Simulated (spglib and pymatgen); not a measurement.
ErN: a form to analyse

```
CELL_PARAMETERS angstrom
      0.00000     2.40880     2.40880
      2.40880     0.00000     2.40880
      2.40880     2.40880     0.00000
ATOMIC_POSITIONS crystal
  Er 0.00000 0.00000 0.00000
  N  0.50000 0.50000 0.50000
```

What is the symmetry of this crystal? Give space group, standard cell and sites.

Cubic, point group m-3m, Pearson symbol cF8, rock salt structure; the primitive cell holds 2 atoms. Sites, in one of the equivalent choices of origin:

Space group Fm-3m (No. 225); a = 4.8176 Å, b = 4.8176 Å, c = 4.8176 Å, α = 90.00°, β = 90.00°, γ = 90.00°

```json
[
 {"atom": "Er", "site": "4a", "symmetry": "m-3m", "x": "0.0000", "y": "0.0000", "z": "0.0000"},
 {"atom": "N", "site": "4b", "symmetry": "m-3m", "x": "0.5000", "y": "0.5000", "z": "0.5000"}
]
```

The structure is the DFT-relaxed one (GGA, GGA+U or r2SCAN) of Materials Project entry mp-19830. Worked out with spglib and pymatgen to 0.01 Å.
